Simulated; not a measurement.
ZnO in space group P6_3/mmc (No. 194; Zn on 2b, O on 2c) at seven volumes, LDA (plane waves, PAW), shape and atoms relaxed at each. One row is withheld.

```
V (Å³/atom)  P (GPa)
-----------  -------
11.817          4.80
12.206          2.69
12.596          1.12
12.986         -0.01
13.375             ?
13.765         -1.32
14.154         -1.66
```

Fit the shown pressures and predict the withheld one.

Third-order Birch–Murnaghan: P = (3/2)B₀(x^(7/2) − x^(5/2))[1 + (3/4)(B′ − 4)(x − 1)] with x = (V₀/V)^(2/3). Least squares on the six rows gives V₀ = 12.982 Å³/atom, B₀ = 31.79 GPa, B′ = 10.80. At V = 13.375, x = 0.9803 and P = -0.80 GPa. The run itself gave -0.79 GPa.

The workflow started from a Materials Project entry (that database holds measured and hypothetical structures alike); the Crystallography Open Database copy checked does not list it. It is not the phase usual at ambient conditions (space group No. 186). Symmetry was held in the LDA relaxation; phonons show weakly imaginary modes. A crystal of weakly bound layers computed without a dispersion correction: the cell and the soft elastic constants depend strongly on that.

Potentials: the later of the program's two PAW sets.
